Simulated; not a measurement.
# ScCo2: which magnetic state is lowest?

Level of theory: DFT PBE, scalar-relativistic, plane waves, PAW.

```
Sc Co
1.0
     0.00000    3.44500    3.44500
     3.44500    0.00000    3.44500
     3.44500    3.44500    0.00000
Sc Co
2 4
Direct
  0.50000 0.50000 0.50000
  0.75000 0.75000 0.75000
  0.12500 0.12500 0.12500
  0.62500 0.12500 0.12500
  0.12500 0.12500 0.62500
  0.12500 0.62500 0.12500
```

* plane-wave cutoff: 420 eV
* Γ-centred k-mesh: 10×10×10
* occupation rule: Gaussian smearing, 0.1 eV
* list of starting moments (μB, in atom order): 0 0 3 3 3 3
* check for lower electronic states after the SCF: off

Each order was relaxed in cell and atoms. Signs run over the atoms with starting moments. Site moments are spin moments in atom-centred spheres that scale with the neighbour distance. The states are those that the runs reached from these starts; a lower one can exist.

Q: Starts tried: no spin; ferromagnetic; ferrimagnetic in the cell, signs +++-. Which state comes out lowest, and what are the moments?

A: 

```json
{"start": "no spin", "ends": "non-magnetic", "energy above lowest (meV/atom)": "16.5", "site moments (μB)": "none over 0.05", "gap on mesh (eV)": "metal", "volume (Å³/atom)": "13.33"}
{"start": "ferromagnetic", "ends": "ferromagnetic", "energy above lowest (meV/atom)": "0.00", "site moments (μB)": "Sc -0.24 (×2), Co +1.13 (×4)", "gap on mesh (eV)": "metal", "volume (Å³/atom)": "13.66"}
{"start": "ferrimagnetic in the cell, signs +++-", "ends": "ferromagnetic", "energy above lowest (meV/atom)": "0.00", "site moments (μB)": "Sc -0.24 (×2), Co +1.13 (×3), Co +1.12", "gap on mesh (eV)": "metal", "volume (Å³/atom)": "13.66"}
```

Cost: 3 runs of about 12 core-minutes in all, on Arm Neoverse V1 (shared hosts).